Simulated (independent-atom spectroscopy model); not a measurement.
## Angle-resolved photoemission from 0.65 nm MoS₂ on SiC

Calculated: angle-resolved photoelectron peak ratio of a uniform film on a substrate, with effective attenuation lengths from TPP-2M inelastic mean free paths (nominal band gaps) corrected for elastic scattering by the single-scattering albedo, Dirac-Hartree-Slater cross sections, magic-angle geometry in the dipole approximation. Angles are from the surface normal. Film MoS₂ (5 g/cm³) on SiC (3.21 g/cm³), photon energy 1253.6 eV, peaks Mo 3d5/2 (film) and C 1s (substrate).

Attenuation lengths: 1.68 nm for the film peak in the film, 1.60 nm for the substrate peak in the film and 1.93 nm in the substrate.

The ratio is R = R∞·[1 − exp(−d/(L_f cos θ))]/exp(−d/(L_s cos θ)), with L_f and L_s the first two lengths and R∞ = 1.945 the ratio of the bulk signals, which holds the third.

| emission angle (°) | film/substrate ratio |
| --- | --- |
| 0 | 0.937 |
| 10 | 0.954 |
| 20 | 1.01 |
| 30 | 1.12 |
| 40 | 1.31 |
| 45 | 1.46 |
| 50 | 1.65 |
| 55 | 1.94 |
